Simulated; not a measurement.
An unnamed-code run. Input:

Unnamed-code input:
```yaml
crystal:
  lattice:
    - [6.3941815136, 0.0, 0.0]
    - [0.0, 3.8753673745, 0.0]
    - [0.0, 0.0, 7.649873801]
  atoms:
    - { symbol: Pb, position: [0.2548423976, 0.25, 0.8940727924] }
    - { symbol: Pb, position: [0.7451576024, 0.75, 0.1059272076] }
    - { symbol: Pb, position: [0.2451576024, 0.75, 0.3940727924] }
    - { symbol: Pb, position: [0.7548423976, 0.25, 0.6059272076] }
    - { symbol: F, position: [0.4706686238, 0.25, 0.1544148368] }
    - { symbol: F, position: [0.5293313762, 0.75, 0.8455851632] }
    - { symbol: F, position: [0.0293313762, 0.75, 0.6544148368] }
    - { symbol: F, position: [0.9706686238, 0.25, 0.3455851632] }
    - { symbol: F, position: [0.6404188507, 0.75, 0.4368521041] }
    - { symbol: F, position: [0.3595811493, 0.25, 0.5631478959] }
    - { symbol: F, position: [0.8595811493, 0.25, 0.9368521041] }
    - { symbol: F, position: [0.1404188507, 0.75, 0.0631478959] }
kpoints:
  mp_grid: { grid: [5, 7, 4] }
  band_path:
    path:
      - [[0.0, 0.0, 0.0], [0.5, 0.0, 0.0], [0.5, 0.5, 0.0], [0.0, 0.5, 0.0], [0.0, 0.0, 0.0], [0.0, 0.0, 0.5], [0.5, 0.0, 0.5], [0.5, 0.5, 0.5], [0.0, 0.5, 0.5], [0.0, 0.0, 0.5]]  # Γ-X-S-Y-Γ-Z-U-R-T-Z
      - [[0.5, 0.0, 0.0], [0.5, 0.0, 0.5]]  # X-U
      - [[0.0, 0.5, 0.0], [0.0, 0.5, 0.5]]  # Y-T
      - [[0.5, 0.5, 0.0], [0.5, 0.5, 0.5]]  # S-R
      - [VBM, CBM]
    npoints: 9
hamiltonian:
  xc: r2scan
  dispersion: d4
  pseudopotentials: { kind: paw }
scf:
  n_extra_bands: 24
  convergence: { dr2_threshold: 0.0000000001 }
  occupations: { method: fixed }
checkpoint: { write: static.run }
output:
  forces: true
  stress: true
  eigenvalues: true
  cutoff_correction: 700 eV
  dos:
    e_range: [-15.0, 12.0]
    de: 0.05
    nscf_kmesh: { grid: [7, 11, 6] }
    projected: { site_lists: { cell: [F, Pb] } }
```

Output (shortened):

```
Pseudopotentials: kind: paw
Pseudopotential: Pb, paw, valence charge 14
Pseudopotential: F, paw, valence charge 7
Functional definition: r2SCAN
Crystal: 12 atoms, lattice volume = 189.562 Å³
Basis set: ecut = 500 eV, 4787 PW (Γ), exchange–correlation on 192×120×240 points (64 copies of the dense FFT grid, shifted against one another)
Bands: 80, of which v1, the nominal top of the filled ones, is band 56 counted from 1 (55 counted from 0)
Symmetry: 8 space group operations
Space group: Pnma (ITA 62), of the structure as read, at distance tolerance 5.7e-5 Å
k-points: 36 of 140
PAW frozen core: Pb, regenerated for the run's functional
PAW frozen core: F, regenerated for the run's functional
Initial wavefunctions: pseudopotential atomic-orbital guess
Eigensolver: davidson
Functional: x = r2scan, c = r2scan; τ floored in thin density (d = 2e-4 eV/Å³)
SCF iter   1: F=—  HF=-54169.680495 eV  |F-HF|=—  |Δ(HF+E_count)|=         —  Δρ=9.26e-3  dr2=1.49e-1  dr2_τ=2.24e-1  ethr=1.77e-3  ⟨swp⟩=5.0  Hψ=9401  notcnv=0  defer=764
all-band conjugate gradients solve this SCF's bands
preconditioner: auto → Resta (q_TF=auto, 2.499 Å⁻¹)
SCF iter   2: F=—  HF=-54169.797103 eV  |F-HF|=—  |Δ(HF+E_count)|=   1.17e-1  Δρ=4.06e-3  dr2=1.55e-2  dr2_τ=2.95e-3  ethr=1.33e-4  ⟨swp⟩=2.0  Hψ=5415  notcnv=0  defer=777
SCF iter   3: F=—  HF=-54169.795541 eV  |F-HF|=—  |Δ(HF+E_count)|=   1.56e-3  Δρ=1.44e-3  dr2=3.01e-3  dr2_τ=3.18e-4  ethr=1.39e-5  ⟨swp⟩=3.0  Hψ=3986  notcnv=0  defer=792
SCF iter   4: F=—  HF=-54169.795149 eV  |F-HF|=—  |Δ(HF+E_count)|=   3.92e-4  Δρ=4.54e-4  dr2=1.76e-4  dr2_τ=3.14e-5  ethr=2.69e-6  ⟨swp⟩=2.0  Hψ=3182  notcnv=0  defer=792
SCF iter   5: F=—  HF=-54169.795179 eV  |F-HF|=—  |Δ(HF+E_count)|=   2.94e-5  Δρ=1.67e-4  dr2=3.05e-5  dr2_τ=4.16e-6  ethr=1.57e-7  ⟨swp⟩=2.0  Hψ=4058  notcnv=0  defer=764
SCF iter   6: F=—  HF=-54169.795178 eV  |F-HF|=—  |Δ(HF+E_count)|=   6.49e-7  Δρ=4.52e-5  dr2=1.67e-6  dr2_τ=3.79e-7  ethr=2.72e-8  ⟨swp⟩=2.0  Hψ=4202  notcnv=0  defer=732
SCF iter   7: F=—  HF=-54169.795199 eV  |F-HF|=—  |Δ(HF+E_count)|=   2.06e-5  Δρ=1.01e-5  dr2=1.72e-7  dr2_τ=1.07e-8  ethr=1.49e-9  ⟨swp⟩=2.0  Hψ=4202  notcnv=0  defer=725
SCF iter   8: F=—  HF=-54169.795199 eV  |F-HF|=—  |Δ(HF+E_count)|=   1.54e-8  Δρ=1.44e-6  dr2=3.45e-9  dr2_τ=1.86e-10  ethr=1.54e-10  ⟨swp⟩=2.0  Hψ=3068  notcnv=0  defer=725
SCF iter  10: F=-54169.795199 eV  HF=-54169.795199 eV  |F-HF|=7.28e-12  |Δ(HF+E_count)|=  2.18e-11  Δρ=1.05e-7  dr2=2.09e-11  dr2_τ=1.25e-12  ethr=1.00e-12  ⟨swp⟩=18.6  Hψ=20398  notcnv=0
SCF 1 converged in 10 iterations: F = -54169.795199 eV  dr2 = 2.09e-11
NSCF: frozen V_eff on 64 k-points
NSCF: frozen V_eff on 64 k-points
NSCF: frozen V_eff on 64 k-points
NSCF: frozen V_eff on 64 k-points
NSCF: frozen V_eff on 26 k-points
NSCF: frozen V_eff on 20 k-points
NSCF: frozen V_eff on 12 k-points
NSCF: frozen V_eff on 18 k-points
NSCF: frozen V_eff on 18 k-points
NSCF: frozen V_eff on 3 k-points
NSCF: frozen V_eff on 11 k-points
NSCF: frozen V_eff on 3 k-points
NSCF: frozen V_eff on 122 k-points
NSCF: frozen V_eff on 96 k-points
SCF converged after 10 iterations
Free energy (F): -54169.795199 eV
Harris-Foulkes:  -54169.795199 eV  (|F-HF|=7.28e-12)
Internal energy: -54169.795199 eV  (E = F + TS)
E sigma→0 (E₀):  -54169.795199 eV
Estimated correction to a cutoff of 700 eV: -0.049964 eV
Fermi energy:    5.851310 eV
--- Per-component energies (eV) ---
  E_band       = -466.852695
  E_kinetic    = 2806.813049
  E_local      = -8238.889788  (includes V_loc(G=0)·N_el)
  E_nonlocal   = 1986.289982
  E_hartree    = 3139.574141
  E_xc         = -1474.546134
  E_vxc        = -1517.058534  (∫ρ·V_xc dr)
  E_paw        = -43338.088253  (= ΣΔE_a)
  E_vpaw       = -1892.898056  (= ΣTr[D̂ρ^β])
  E_aug_tail   = 0.008270  (compensation charges beyond the density's cutoff)
  E_vtau       = 109.734146  (kinetic-family band-sum trace: ∫τ·v_τ [+ j·A + Jᵃ·Aᵃ] dr)
  E_ewald      = -9053.720121
  E_disp       = -0.847221  (pairwise vdW)
  E_core_change = 3.610877  (= ΣΔE_core)
  E_smearing   =  0.000000  (= −TS)
  E_closure    = 0.000000  (closes the sum)
  Σ components = -54169.795199   (vs F -54169.795199, Δ=0.00e0)
  [band-id]    e_kinetic+e_local+e_nonlocal+2·e_hartree+e_vxc+e_vpaw+e_augmentation_tail+e_vtau = -466.852649   (vs E_band -466.852695, Δ=4.58e-5)
--- Forces (eV/Å), atoms counted from 1 ---
  atom   1  Pb     0.00422057     0.00000000     0.00372008
  atom   2  Pb    -0.00422057     0.00000000    -0.00372008
  atom   3  Pb    -0.00422057     0.00000000     0.00372008
  atom   4  Pb     0.00422057     0.00000000    -0.00372008
  atom   5  F     -0.00036454     0.00000000    -0.00179744
  atom   6  F      0.00036454     0.00000000     0.00179744
  atom   7  F      0.00036454     0.00000000    -0.00179744
  atom   8  F     -0.00036454     0.00000000     0.00179744
  atom   9  F     -0.00081707     0.00000000     0.00202294
  atom  10  F      0.00081707     0.00000000    -0.00202294
  atom  11  F      0.00081707     0.00000000     0.00202294
  atom  12  F     -0.00081707     0.00000000    -0.00202294
  max |Σ_I F_I| component: 4.34e-18 eV/Å
--- Stress (GPa, compression-positive) ---
        0.004539       0.000000       0.000000
        0.000000       0.013663       0.000000
        0.000000       0.000000      -0.013000
  P = ⅓ Tr σ = 0.0017 GPa (0.017 kbar)
  The stress holds the Pulay correction. Without it, at fixed plane waves, as pw.x and ABINIT print it: P = -0.0902 GPa
  The stress includes an estimate of the error left by incomplete SCF convergence (largest component  0.0000 GPa …
--- Band table (eV; the first three rows and the last of 36) ---
  k-point 0: bands = ["-16.9318", "-16.8252", "-16.5829", "-16.5723", "-16.2589", "-16.2340", "-16.1618", "-16.1427", "-9.2537", "-9.2175", "-9.2172", "-9.2054", "-9.2013", "-9.1812", "-9.1772", "-9.1699", "-9.1693", "-9.1383", "-9.1363", "-9.1351", "-9.1196", "-9.1172", "-9.1148", "-9.1119", "-9.1011", "-9.0914", "-9.0618", "-9.0604", "-0.9800", "-0.5381", "-0.3613", "0.8136", "2.0107", "2.1664", "2.2491", "2.4195", "2.5632", "2.6281", "2.7422", "2.8681", "3.1366", "3.2534", "3.4123", "3.5150", "3.5591", "3.5703", "3.5772", "3.5875", "3.6060", "3.6269", "3.6869", "3.8155", "3.9303", "5.4689", "5.5767", "5.6143", "10.6219", "11.2712", "12.0632", "12.0635", "13.2229", "13.8357", "13.8551", "14.1725", "14.2601", "14.2766", "14.4466", "14.9273", "17.4672", "18.3789", "19.0101", "19.4205", "19.6410", "20.8999", "21.2779", "21.7897", "21.8916", "21.9038", "22.3327", "22.4353"]
  k-point 1: bands = ["-16.9164", "-16.8410", "-16.5815", "-16.5742", "-16.2584", "-16.2407", "-16.1555", "-16.1422", "-9.2510", "-9.2260", "-9.2157", "-9.2079", "-9.1974", "-9.1763", "-9.1758", "-9.1716", "-9.1629", "-9.1439", "-9.1429", "-9.1340", "-9.1251", "-9.1218", "-9.1135", "-9.1041", "-9.0957", "-9.0885", "-9.0648", "-9.0626", "-0.9199", "-0.6054", "-0.2139", "0.6061", "2.0776", "2.0988", "2.1956", "2.4440", "2.4612", "2.6202", "2.7453", "2.9691", "3.1584", "3.2428", "3.4389", "3.4620", "3.5166", "3.5270", "3.5426", "3.6066", "3.6478", "3.6977", "3.7864", "3.9104", "3.9927", "5.1533", "5.6254", "5.7068", "10.8036", "11.5705", "11.7840", "12.1719", "13.0220", "13.3021", "14.0001", "14.1207", "14.2214", "14.4186", "14.4369", "14.8583", "17.6275", "18.4707", "19.0568", "19.9001", "20.4198", "20.8279", "21.0407", "21.5922", "21.6083", "21.7966", "22.2866", "22.3376"]
  k-point 2: bands = ["-16.8789", "-16.8789", "-16.5780", "-16.5780", "-16.2525", "-16.2525", "-16.1456", "-16.1456", "-9.2415", "-9.2415", "-9.2117", "-9.2117", "-9.1874", "-9.1874", "-9.1627", "-9.1627", "-9.1579", "-9.1579", "-9.1473", "-9.1473", "-9.1179", "-9.1179", "-9.1117", "-9.1117", "-9.0859", "-9.0859", "-9.0670", "-9.0670", "-0.7661", "-0.7661", "0.1669", "0.1669", "2.1070", "2.1070", "2.2537", "2.2537", "2.4985", "2.4985", "2.9356", "2.9356", "3.2061", "3.2061", "3.4432", "3.4432", "3.4862", "3.4862", "3.5685", "3.5685", "3.6874", "3.6874", "3.8663", "3.8663", "4.5775", "4.5775", "5.7051", "5.7051", "11.2538", "11.2538", "12.3437", "12.3437", "12.5440", "12.5440", "14.1461", "14.1461", "14.2623", "14.2623", "14.6730", "14.6730", "18.0357", "18.0357", "19.9803", "19.9803", "20.9344", "20.9344", "21.1939", "21.1939", "21.6909", "21.6909", "22.0359", "22.0359"]
  k-point 35: bands = ["-16.7213", "-16.7213", "-16.6652", "-16.6652", "-16.2250", "-16.2250", "-16.1959", "-16.1959", "-9.1959", "-9.1959", "-9.1864", "-9.1864", "-9.1807", "-9.1807", "-9.1637", "-9.1637", "-9.1235", "-9.1235", "-9.1191", "-9.1191", "-9.1131", "-9.1131", "-9.0850", "-9.0850", "-9.0408", "-9.0408", "-9.0203", "-9.0203", "-0.6530", "-0.6530", "-0.4799", "-0.4799", "1.9183", "1.9183", "2.1395", "2.1395", "2.4050", "2.4050", "2.7481", "2.7481", "2.8998", "2.8998", "3.2125", "3.2125", "3.6991", "3.6991", "3.7805", "3.7805", "3.8259", "3.8259", "3.8782", "3.8782", "5.3519", "5.3519", "5.4684", "5.4684", "11.0724", "11.0724", "11.4884", "11.4884", "13.1376", "13.1376", "13.4017", "13.4017", "14.1833", "14.1833", "14.3155", "14.3155", "18.6041", "18.6041", "18.8252", "18.8252", "19.7069", "19.7069", "20.0748", "20.0748", "22.2626", "22.2626", "22.8165", "22.8165"]
  band table: 80 of 80 bands, residual norms ≤ 1.0e-3 eV
```

Cost: around 7 core-minutes (rough) on shared cores.

The workflow started from a Materials Project entry (that database holds measured and hypothetical structures alike); the Crystallography Open Database files this formula in space group No. 62, but the cells were not matched. Whether it is the stable phase at ambient conditions was not checked. Symmetry was held in the r²SCAN+D4 relaxation; whether a distortion lowers the energy is not shown. Spin–orbit coupling is left out wherever it is not named.

Potentials: the later of the program's two PAW sets.

The unnamed code is a plane-wave DFT program.
